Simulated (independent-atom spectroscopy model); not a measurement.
X-ray reflectivity of Al₂O₃ / Zr / Pt / GaN

Calculated: specular X-ray reflectivity by Parratt recursion with Névot-Croce roughness and Henke factors; no beam divergence or background; θ is the grazing angle of incidence, not 2θ. Photon energy 8047.8 eV; layers from the top.

```
layer  density (g/cm³)  thickness (nm)  roughness of its top (nm)
Al₂O₃             3.74            2.05                       0.68
   Zr              6.4            2.33                       0.12
   Pt             20.5            2.35                       0.77
  GaN             6.15       substrate                       0.16
```

```tsv
θ (°)	log₁₀ R
0.1	-0.01
0.15	-0.01
0.2	-0.02
0.25	-0.03
0.3	-0.05
0.35	-0.15
0.4	-0.29
0.45	-0.44
0.5	-0.61
0.55	-0.80
0.6	-0.99
0.65	-1.19
0.7	-1.37
0.75	-1.53
0.8	-1.65
0.85	-1.74
0.9	-1.82
0.95	-1.90
1	-1.98
1.05	-2.08
1.1	-2.20
1.15	-2.32
1.2	-2.46
1.25	-2.60
1.3	-2.74
1.35	-2.86
1.4	-2.96
1.45	-3.04
1.5	-3.10
1.55	-3.17
1.6	-3.24
1.65	-3.33
1.7	-3.44
1.75	-3.58
1.8	-3.73
1.85	-3.90
1.9	-4.05
1.95	-4.16
2	-4.18
2.05	-4.14
2.1	-4.07
2.15	-4.01
2.2	-3.97
2.25	-3.95
2.3	-3.95
2.35	-3.97
2.4	-4.00
2.45	-4.05
2.5	-4.12
2.55	-4.20
2.6	-4.29
2.65	-4.38
2.7	-4.48
2.75	-4.58
2.8	-4.66
2.85	-4.72
2.9	-4.75
2.95	-4.75
3	-4.74
3.05	-4.72
```

The reflectivity stays below one half from 0.45° on. Away from its ends the grid shows 2 minima deeper than 0.02 in log₁₀ R, and log₁₀ R is -4.7 at 3.05°.
